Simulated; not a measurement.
## Zr: a jump of Ge

Method: DFT PBE, scalar-relativistic, plane waves, PAW. Settings: 420 eV cutoff, 3×3×3 k-mesh, Gaussian smearing of 0.10 eV, no spin polarisation.

Host crystal, relaxed:

```
Zr
1.0
     3.23448    0.00000    0.00000
    -1.61724    2.80114    0.00000
     0.00000    0.00000    5.16547
Zr
2
Direct
  0.33333 0.66667 0.25000
  0.66667 0.33333 0.75000
```

In a supercell of 18 host sites, Ge trades places with a neighbouring Zr vacancy, moving 3.50 Å between the relaxed ends. Climbing-image nudged elastic band at fixed cell with images 0 (start) to 6 (end), the path measured over all atoms, converged to 0.05 eV/Å; the order of the saddle wasn't checked, and the small cell leaves errors of about a tenth of an eV.

Supercell rows in host cell vectors: 1 -1 1; 1 2 1; -2 -1 1. Ge was set at (0.333, 0.667, 0.250) of the host cell.


(1) What barrier does the band give, and what surrounds the atom at the top?

Results:

(1) 1.36 eV at image 3, where Ge has 4 Zr at 2.81 Å.

Cost: 1 run of about 41 core-minutes, on Arm Neoverse V2 (shared hosts).